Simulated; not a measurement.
Calculated with an electronic-structure code: CaYO, settings compared

The input file (plane waves):

```yaml
crystal:
  lattice:
    - [3.86083092, 0.03896749, -0.01512977]
    - [0.03896749, 3.93813421, 0.10405984]
    - [-0.02848131, 0.19588101, 7.34929099]
  atoms:
    - { symbol: "Y", position: [0.000328, 0.485559, 0.168969] }
    - { symbol: "Y", position: [0.499443, 0.012778, 0.837627] }
    - { symbol: O, position: [0.008167, 0.999815, 0.993035] }
    - { symbol: O, position: [0.465752, 0.509761, 0.001741] }
    - { symbol: Ca, position: [0.97044, 0.496305, 0.599324] }
    - { symbol: Ca, position: [0.524808, 0.000553, 0.35166] }
kpoints:
  mp_grid: { grid: [5, 5, 3], shift: [0.0, 0.5, 0.0] }
magnetization:
  spin_polarized: false
scf:
  occupations: { method: fermi_dirac }
hamiltonian:
  pseudopotentials: { kind: paw }
  xc: r2scan
basis:
  ecutwfc: 500
output:
  forces: true
  stress: true
  eigenvalues: true
```

Run with:

```bash
dft run input.yaml --threads 1 --pin off --max-ram 2560MiB --backend cpu --events-out ev --progress --plain --runs-dir out
```

Origin of the cell: a known structure type with other elements, at an estimated volume, so it need not be a known compound.

The smearing width isn't typed, so it takes its default of 0.1 eV.

Output of this run (shortened):

```
Pseudopotentials: kind: paw
Pseudopotential: Y, paw, valence charge 11, recommended cutoff 500 eV (meta_gga), Y.paw
Pseudopotential: O, paw, valence charge 6, recommended cutoff 500 eV (meta_gga), O.paw
Pseudopotential: Ca, paw, valence charge 10, recommended cutoff 500 eV (meta_gga), Ca.paw
Functional definition: r2SCAN
  exchange = r2scan_x(k0 = k0, k1 = k1, a1 = a1)
  correlation = r2scan_c
Crystal: 6 atoms, lattice volume = 111.650 Å³
Basis set: ecut = 500 eV, 2807 PW (Γ), exchange–correlation on 120×120×216 points (64 copies of the dense FFT grid, shifted against one another)
Bands: 33, of which v1, the nominal top of the filled ones, is band 27 counted from 1 (26 counted from 0)
Symmetry: 1 space group operations
[… 11 lines left out …]
Initial density: superposition of atomic densities (neutral atoms: chi_scale 0, normalization atom), corrected by the library's trained network
Functional: x = r2scan, c = r2scan; τ floored in thin density (d = 2e-4 eV/Å³)
SCF iter   1: F=—  HF=-12502.676591 eV  Δρ=1.04e-2  dr2=2.01e-1  dr2_τ=1.50e-1
SCF iter   2: F=—  HF=-12502.935272 eV  Δρ=6.59e-3  dr2=1.02e-1  dr2_τ=2.07e-3
SCF iter   3: F=—  HF=-12502.925126 eV  Δρ=1.75e-3  dr2=1.02e-2  dr2_τ=7.39e-4
SCF iter   4: F=—  HF=-12502.925256 eV  Δρ=7.26e-4  dr2=2.04e-3  dr2_τ=3.58e-5
SCF iter   5: F=—  HF=-12502.925069 eV  Δρ=4.76e-4  dr2=3.38e-4  dr2_τ=2.64e-5
SCF iter   6: F=—  HF=-12502.925048 eV  Δρ=3.06e-4  dr2=1.20e-4  dr2_τ=1.24e-5
SCF iter   7: F=—  HF=-12502.925033 eV  Δρ=1.08e-4  dr2=1.86e-5  dr2_τ=1.57e-6
SCF iter   8: F=—  HF=-12502.925033 eV  Δρ=3.44e-5  dr2=1.57e-6  dr2_τ=1.97e-7
SCF iter   9: F=—  HF=-12502.925033 eV  Δρ=8.77e-6  dr2=1.18e-7  dr2_τ=6.07e-9
SCF iter  10: F=-12502.925033 eV  HF=-12502.925033 eV  Δρ=2.38e-6  dr2=7.97e-9  dr2_τ=7.01e-10
SCF 1 converged in 10 iterations: F = -12502.925033 eV  dr2 = 7.97e-9
SCF converged after 10 iterations
Free energy (F): -12502.925033 eV
Harris-Foulkes:  -12502.925033 eV  (|F-HF|=1.28e-9)
Internal energy: -12502.800099 eV  (E = F + TS)
E sigma→0 (E₀):  -12502.862566 eV
Entropy (-TS):   -0.124934 eV (-20.822 meV/atom)
Fermi energy:    11.687002 eV
--- Per-component energies (eV) ---
  E_band       = -441.313922
  E_kinetic    = 1536.360203
  E_local      = -3291.725639  (includes V_loc(G=0)·N_el)
  E_nonlocal   = 323.072546
  E_hartree    = 1139.285329
  E_xc         = -762.915375
  E_vxc        = -1052.701149  (∫ρ·V_xc dr)
  E_paw        = -7731.400772  (= ΣΔE_a)
  E_vpaw       = -296.252659  (= ΣTr[D̂ρ^β])
  E_aug_tail   = 0.002029  (compensation charges beyond the density's cutoff)
  E_vtau       = 61.359341  (kinetic-family band-sum trace: ∫τ·v_τ [+ j·A + Jᵃ·Aᵃ] dr)
  E_ewald      = -3714.665301
  E_core_change = -0.813119  (= ΣΔE_core)
  E_smearing   = -0.124934  (= −TS)
  Σ components = -12502.925033   (vs F -12502.925033, Δ=0.00e0)
--- Forces (eV/Å), atoms counted from 1 ---
  atom   1  Y     -0.078563     0.349663    -4.551621
  atom   2  Y     -0.336371    -0.195199     3.647683
  atom   3  O     -1.004318     0.315947     0.485258
  atom   4  O      1.450180    -0.442704     0.239131
  atom   5  Ca     0.680062     0.350831    -0.404182
  atom   6  Ca    -0.710982    -0.378532     0.583753
  max |Σ_I F_I| component: 2.29e-5 eV/Å
--- Stress (GPa, compression-positive) ---
       17.616789      -1.841976      -1.378107
       -1.841976      15.648255       0.091094
       -1.378106       0.091094       9.636099
  P = ⅓ Tr σ = 14.3004 GPa (143.004 kbar)
```

The same input was run again with these changes:

1. `hamiltonian.hubbard` default → { sites: [{ species: "Y", l: d, u_eff: 8.0 }], double_counting: fll }; `basis.ecutwfc` 500 → "14.7 Ry"
2. `basis.xc_grid` default → 3
3. `scf.eigensolver.kind` default → davidson; `basis.precision` default → f64
4. `scf.max_iter` default → 5

```
 run                end  SCF iterations  P (GPa)  max force component (eV/Å)  moment (μB)  ΔE(σ→0) (meV/atom)
base          converged              10    14.30                       4.552            –                   0
   1          converged              13    24.55                       5.301            –                   –
   2          converged              10    14.30                       4.552            –                0.00
   3          converged              10    14.30                       4.552            –                0.00
   4  SCF not converged               5        –                           –            –                   –
```

Energies are compared only where functional, datasets, charge and starting cell are the same.

Not properties of the system: run 1 (too coarse or loose: `basis.ecutwfc` = "14.7 Ry").


Run 1: the cutoff lies below the datasets' advice.

The base run ran for 35 s on 1 thread of Arm Neoverse V2, with other jobs on the host, peak memory 0.63 GiB, from the program's own first density.
